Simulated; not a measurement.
MgO:
```yaml
crystal:
  lattice:
    - [3.24678, 0.00000, 0.00000]
    - [-1.62339, 2.81180, 0.00000]
    - [0.00000, 0.00000, 10.39602]
  atoms:
    - { symbol: Mg, position: [0.33333, 0.66667, 0.96954] }
    - { symbol: Mg, position: [0.66667, 0.33333, 0.46954] }
    - { symbol: Mg, position: [0.00000, 0.00000, 0.22089] }
    - { symbol: Mg, position: [0.00000, 0.00000, 0.72089] }
    - { symbol: O, position: [0.33333, 0.66667, 0.77997] }
    - { symbol: O, position: [0.66667, 0.33333, 0.27997] }
    - { symbol: O, position: [0.00000, 0.00000, 0.52959] }
    - { symbol: O, position: [0.00000, 0.00000, 0.02959] }
```

Relaxed with r²SCAN.

**Question.** Give charges and volumes of the independent atoms from Bader basins, DFT-r²SCAN with PAW potentials.

**Answer.** 

```csv
atom,Bader charge (e),Bader volume (Å³)
Mg1,+1.73,5.1
Mg3,+1.73,5.1
O5,-1.73,18.6
O7,-1.73,18.7
```

Space group P6_3mc. The workflow started from a Materials Project entry (that database holds measured and hypothetical structures alike); the Crystallography Open Database copy checked does not list it. It is not the phase usual at ambient conditions (space group No. 225). The r²SCAN relaxation kept the symmetry of its start; its stability against distortions is not shown here.

Potentials: the later of the program's two PAW sets.
